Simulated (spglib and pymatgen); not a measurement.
**MoN in P6₃/mmc**

Space group P6₃/mmc (No. 194); a = 2.871 Å, b = 2.871 Å, c = 5.707 Å, α = 90.00°, β = 90.00°, γ = 120.00°

```csv
atom,site,symmetry,x,y,z
Mo,2a,-3m.,0.0000,0.0000,0.0000
N,2d,-6m2,0.6667,0.3333,0.2500
```

Problem. Expand the sites to the full conventional cell.

Solution. 4 atoms, in fractional coordinates:

```json
[
 {"atom": "Mo", "x": "0.0000", "y": "0.0000", "z": "0.0000"},
 {"atom": "Mo", "x": "0.0000", "y": "0.0000", "z": "0.5000"},
 {"atom": "N", "x": "0.3333", "y": "0.6667", "z": "0.7500"},
 {"atom": "N", "x": "0.6667", "y": "0.3333", "z": "0.2500"}
]
```

Structure: Materials Project mp-1065394, relaxed with DFT. (spglib and pymatgen; tolerance 0.01 Å.)
